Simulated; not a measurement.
## PaSn2 (MoSi2-type structure)

Method: PBE+U (U_eff = 3 eV on Pa 5f), scalar-relativistic; collinear spin; PAW, 420 eV, Γ-centred 10×10×10 mesh, 0.05 eV Gaussian smearing. The datasets are the program's generated set soft_2.

```
CELL_PARAMETERS angstrom
-1.95798 1.95798 5.31221
1.95798 -1.95798 5.31221
1.95798 1.95798 -5.31221
ATOMIC_POSITIONS crystal
Pa 0.00000 0.00000 0.00000
Sn 0.31826 0.31826 0.00000
Sn 0.68174 0.68174 0.00000
```

The start was a prototype's sites filled with these elements, not a measured cell.

Magnetic state: ferromagnetic, site spin moments Pa 1.02 μB.

The cell above was scaled in volume, and shape and atoms were relaxed at each volume within its symmetry. Energies are counted from the cell above.

The cell is relaxed to zero pressure at this level.

| V (Å³/atom) | ΔE (meV/atom) | P (GPa) | largest moment (μB) |
| --- | --- | --- | --- |
| 25.66 | 19.6 | 4.6 | 0.99 |
| 26.07 | 9.8 | 3.1 | 0.99 |
| 26.61 | 2.1 | 1.4 | 1.01 |
| 27.15 | 0.0 | -0.1 | 1.02 |
| 27.70 | 2.7 | -1.5 | 1.03 |
| 28.24 | 9.7 | -2.7 | 1.04 |
| 29.05 | 27.5 | -4.3 | 1.06 |
| 29.87 | 52.7 | -5.6 | 1.08 |

(1) What do the points give for the equilibrium volume, the bulk modulus and its pressure derivative (third-order Birch–Murnaghan)?

Answer:

(1) V0 = 27.11 Å³/atom, B0 = 72 GPa, B0′ = 4.6.

B0·V0 = 72.5 GPa × 27.11 Å³ = 12.26 eV/atom sets the scale: near the minimum ΔE ≈ ½ B0 V0 x², with x = V/V0 − 1, and a pressure of 0.7 GPa squeezes the volume by about 1 %. At the ends of the curve: x = −5.4 % predicts 17.6 meV/atom and the run gives 19.6; x = +10.2 % predicts 63.3 meV/atom and the run gives 52.7. The lopsidedness is anharmonic: atoms resist being pushed together more than being pulled apart.

With a Hubbard U or exact exchange the result depends on the state in which the open shell ends, and a lower one can't be excluded. For elements this heavy, spin–orbit coupling would shift levels and gaps; it isn't included here. Site moments are of spin, integrated over atomic spheres. A U this large suits insulating oxides and halides; in metallic or weakly ionic compounds it tends to overlocalise the f shell and to swell the cell, often by several per cent. Moments, order and f weight that it makes in a metal aren't predictions. The moments were started parallel, and the real magnetic order may be another.

Time and hardware: 8 of the runs behind this (inputs of 3 atoms) needed 80 s to 2 min of wall time each (median 96 s), on 2 threads (processor not recorded). The program was a development build.
